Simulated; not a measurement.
A decomposition energy, worked out: NiS2

Method: DFT PBE, scalar-relativistic, plane waves, PAW. Settings: cutoff 420 eV, Γ-centred meshes spaced at most about 0.3 Å⁻¹, and about 0.25 Å⁻¹ or finer for metals (2π included), Gaussian smearing. Spin is collinear in cells that carry moments; the others ran without spin or lost their moments.

The zero of energy is the elements' standard structures at the same level; no fitted shifts are applied.

All energies are static (0 K, no zero-point motion). No Hubbard U is applied to the 3d shell of Ni. The reference form of S is held partly by dispersion forces, which this level lacks. The magnetic state reached may not be the lowest.

A trial structure of NiS2 (reached from: ordered vacancies on the cation sites of caesium chloride; relaxed: space group Fm-3m (No. 225), a = 5.700 Å) has a formation energy of 0.198 eV/atom. At its composition the lowest mixture among the elements and 5 reference phases computed alike (known compounds that weren't computed, and may change it: Ni17S18) consists of these:

```csv
phase,source,ΔE_f (eV/atom)
S (solid),element,-0.001
Ni3S4 (Fd-3m),Materials Project,-0.386
```

The lowest database cell of S (-0.001) lies slightly below the reference, hence the non-zero entry.

Question: Write the balanced decomposition and find its energy per atom, per formula unit and per mole of formula units.

Answer: Balancing Ni and S gives 3 NiS2 → 2 S + Ni3S4. The left side holds 9 atoms, and the products take 2/9 (S) and 7/9 (Ni3S4) of them. The mixture therefore lies at 2/9 × (-0.001) + 7/9 × (-0.386) = -0.300 eV/atom. The reaction energy is -0.300 − (0.198) = -0.498 eV/atom. Times 3 atoms that is -1.494 eV per NiS2, and times 96.485 it is -144 kJ per mole of NiS2. Decomposition is downhill, so the trial structure is unstable against this mixture.
